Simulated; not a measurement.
Notes on YSi$_{2}$Pd$_{2}$

```xyz
5
Lattice="0.0000 4.1286 0.0000 4.1286 0.0000 0.0000 2.0643 2.0643 -4.9253" Properties=species:S:1:pos:R:3 pbc="T T T"
Y     0.0000    0.0000    0.0000
Pd    2.0643    4.1286   -2.4626
Pd    4.1286    2.0643   -2.4626
Si    2.0643    2.0643   -1.2313
Si    4.1286    4.1286   -3.6940
```

Method: PBE, no spin polarisation; PAW, plane waves to 420 eV, 9×9×9 Γ-centred mesh, fermi-dirac occupations (width 0.1 eV), atoms fixed.

(1) Is the cell too large or too small?

(2) Which element gives electrons and which takes them?

(3) What is the formation energy?

(4) Which atom feels the largest force, and which way?

(5) Is there a gap?

Origin: a database entry at a rescaled volume.

Answers

(1) The pressure is 5.5 GPa (compression positive), so with the atoms held at these fractions the cell would first expand; the forces are large, so a full relaxation may end otherwise. The principal stresses 3.1, 6.7, 6.7 GPa differ, so its shape would change too.

(2) Bader charges in e: Y +1.68, Si +0.08, Pd -0.92. In the mean Y gives up most and Pd takes most.

(3) -0.92 eV an atom against the elements' usual phases (free molecules for gases, crystals otherwise, with no correction for O₂ or N₂), so it is bound against them; other compounds may still compete. Relaxing would lower it.

(4) The largest is on Si4 (and as large on other atoms): 1.41 eV/Å, components (0.00, 0.00, 1.41). It makes 121° with the line to a nearest neighbour, Pd2 at 2.40 Å.

(5) It is a metal, with about 2.4 states/eV a cell as the mean within 0.25 eV of the Fermi level, mostly Si p (31 %), Y d (31 %) and Pd d (28 %).

The run behind this (5 atoms in its input) needed 98 s of wall time on one thread (processor not recorded). The program was a development build.
